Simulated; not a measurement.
NaF (rock salt, Fm-3m) under volume change, the unnamed program at the r²SCAN level (PAW), scaled uniformly.

```tsv
V (Å³/atom)	E − E(relaxed) (meV/atom)	P (GPa)	gap on the k-mesh (eV)
11.032	19.9	6.39	7.86
11.396	(withheld)	(withheld)	(withheld)
11.760	2.0	1.78	7.46
12.124	0.0	0.00	7.28
12.487	1.8	-1.50	7.11
12.851	(withheld)	(withheld)	(withheld)
13.215	14.2	-3.84	6.81
```

Complete the blanks.


- 11.396, E − E(relaxed) (meV/atom): 8.3
- 11.396, P (GPa): 3.89
- 11.396, gap on the k-mesh (eV): 7.65
- 12.851, E − E(relaxed) (meV/atom): 6.6
- 12.851, P (GPa): -2.77
- 12.851, gap on the k-mesh (eV): 6.96

What does a third-order Birch–Murnaghan fit give for V₀, B₀ and B′?

V₀ = 12.12 Å³/atom, B₀ = 54.4 GPa, B′ = 4.7.

How does the gap respond to pressure near equilibrium?

dE_g/d ln V ≈ -5.8 eV, so dE_g/dP = −(dE_g/d ln V)/B₀ ≈ 110 meV/GPa (for the gap sampled on this mesh).

Symmetry was held in the r²SCAN relaxation; phonons on a q-mesh show no instability.

Potentials: the later of the program's two PAW sets.
